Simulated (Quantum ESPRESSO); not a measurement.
```cif
data_H18Al6
_chemical_formula_sum 'H18 Al6'
_space_group_name_H-M_alt 'R-3c :H'
_space_group_IT_number 167
_space_group_name_Hall '-R 3 2"c'
_cell_length_a 4.40740
_cell_length_b 4.40740
_cell_length_c 11.71059
_cell_angle_alpha 90.000
_cell_angle_beta 90.000
_cell_angle_gamma 120.000
loop_
_atom_site_label
_atom_site_type_symbol
_atom_site_symmetry_multiplicity
_atom_site_Wyckoff_symbol
_atom_site_fract_x
_atom_site_fract_y
_atom_site_fract_z
_atom_site_occupancy
H1 H 18 e 0.36738 0.36738 0.25000 1
Al1 Al 6 b 0.00000 0.00000 0.00000 1
```
(The calculation used a cell of 8 atoms; values per cell refer to that cell.)

The geometry is that of Materials Project entry mp-23933, symmetrised and not relaxed again.

Q: What does LDA (Quantum ESPRESSO, PseudoDojo norm-conserving, 74 Ry, scalar-relativistic) give for the electronic structure near the Fermi level?

A: The LDA gap is 2.13 eV; at least one edge lies off the plotted path, at a point of the SCF mesh. The smallest direct gap is 2.19 eV.
